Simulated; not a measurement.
```
BP
1.0
    3.25957     0.00000     0.00000
   -1.62979     2.82287     0.00000
    0.00000     0.00000     6.94049
B P
3 3
Direct
  0.00000   0.50000   0.33333
  0.50000   0.50000   0.66667
  0.50000   0.00000   0.00000
  0.00000   0.50000   0.83333
  0.50000   0.50000   0.16667
  0.50000   0.00000   0.50000
```

Q: Give the reciprocal lattice vectors (with 2π) and the volume of the Brillouin zone.

A: rows in 1/Å:
```
1.9276  1.1129  0.0000
0.0000  2.2258  0.0000
0.0000  0.0000  0.9053
```

Zone volume 3.884 Å⁻³.

Q: Reduce the Γ-centred 12×12×4 Monkhorst–Pack mesh by symmetry and time reversal: how many points are left?

A: 57 of 576.

The structure was relaxed: PBEsol, not spin-polarised, no dispersion term. The cell is a decorated prototype, which may or may not be a known phase. By spglib and pymatgen, symprec 0.01 Å.
